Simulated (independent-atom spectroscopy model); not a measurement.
**Microprobe k-ratios of In₅AgSe₈**

Material: In₅AgSe₈, density 5.592 g/cm³ (from a cell in the Crystallography Open Database). k-ratios are calculated against notional pure-element standards by Monte Carlo with 8000 tracks; absorption is included, secondary fluorescence is not, and H to Be give no line.

Beam 10 keV at normal incidence, take-off angle 40°.

| line | mass share (%) | k-ratio | k / mass fraction | escaping fraction | mean depth (nm) |
| --- | --- | --- | --- | --- | --- |
| In Lα | 43.7 | 0.415 | 0.95 | 0.93 | 140 |
| Ag Lα | 8.2 | 0.0787 | 0.96 | 0.90 | 140 |
| Se Lα | 48.1 | 0.413 | 0.86 | 0.72 | 160 |

Run: 0.33 s of CPU time on 1 thread of Intel(R) Xeon(R) Processor @ 2.60GHz (shared host), peak memory 0.87 GiB. The time includes the standards where they had not yet been cached.
